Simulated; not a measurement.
A starting guess for Ge2W:

```yaml
crystal:
  lattice:
    - [4.46821, 0.00000, 0.00000]
    - [-2.23410, 3.86958, 0.00000]
    - [0.00000, 0.00000, 4.83800]
  atoms:
    - { symbol: W, position: [0.00000, 0.00000, 0.00000] }
    - { symbol: Ge, position: [0.33333, 0.66667, 0.50000] }
    - { symbol: Ge, position: [0.66667, 0.33333, 0.50000] }
```

Problem. What pressure does the unnamed program at the PBE level (PAW) find here?

Solution. -14.4 GPa.

Problem. Cell and atoms are relaxed under the start's symmetry. What changes?

Solution. The volume shrinks by 40.8 % and the energy changes by -1795 meV/atom; space group P6/mmm. Structure at the end of this first relaxation, on a coarse k-mesh:
```yaml
crystal:
  lattice:
    - [4.63030, 0.00000, 0.00000]
    - [-2.31515, 4.00996, 0.00000]
    - [0.00000, 0.00000, 2.66514]
  atoms:
    - { symbol: W, position: [0.00000, 0.00000, 0.00000] }
    - { symbol: Ge, position: [0.33333, 0.66667, 0.50000] }
    - { symbol: Ge, position: [0.66667, 0.33333, 0.50000] }
```

A made-up cell: these elements were put on the sites of a structure type; neither database checked (COD, Materials Project) lists it. COD files the formula under space group No. 139, so this cell is another polymorph or a model. Whether it is the stable phase at ambient conditions was not checked. Symmetry was held in the PBE relaxation; whether a distortion lowers the energy is not shown. The run is not spin-polarised. Scalar-relativistic: spin–orbit coupling is off unless named, which matters more the heavier the elements.

Potentials: the later of the program's two PAW sets.
